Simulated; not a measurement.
**What DFT gives for BW**

```
W B
1.0
     2.89367    0.00000    0.00000
    -1.44683    2.50599    0.00000
     0.00000    0.00000    2.83176
W B
1 1
Direct
  0.00000 0.00000 0.00000
  0.66670 0.33330 0.50000
```

Single point with PBE, no spin polarisation. Cutoff 420 eV, PAW datasets, 13×13×12 Γ-centred k mesh, fermi-dirac filling (width 0.1 eV).

(1) Is the cell too large or too small?

(2) Is it stable against the elements?

(3) Give the Bader charges.

(4) What happens at the Fermi level?

(5) Are the atoms at rest?

Origin: a known structure type with other elements, at an estimated volume, so it need not be a known compound. Caveats: many states at the Fermi level without spin polarisation, so a magnetic state may lie lower; atoms or cell far from equilibrium.

## Answers

(1) The pressure is 43.6 GPa (compression positive), so with the atoms held at these fractions the cell would first expand. The principal stresses 37.8, 37.8, 55.2 GPa differ, so its shape would change too.

(2) 0.25 eV an atom against the elements' usual phases (free molecules for gases, crystals otherwise, with no correction for O₂ or N₂), so at this geometry it isn't bound against them. Relaxing would lower it.

(3) Bader charges in e: B -0.82, W +0.82. In the mean W gives up most and B takes most, against the order of Pauling's electronegativities.

(4) It is a metal, with about 1.7 states/eV a cell as the mean within 0.25 eV of the Fermi level, mostly W d (65 %) and B p (28 %).

(5) The forces vanish by the symmetry of the sites.

The run behind this (2 atoms in its input) took 25 s of wall time on one thread (processor not recorded). The program was a development build.
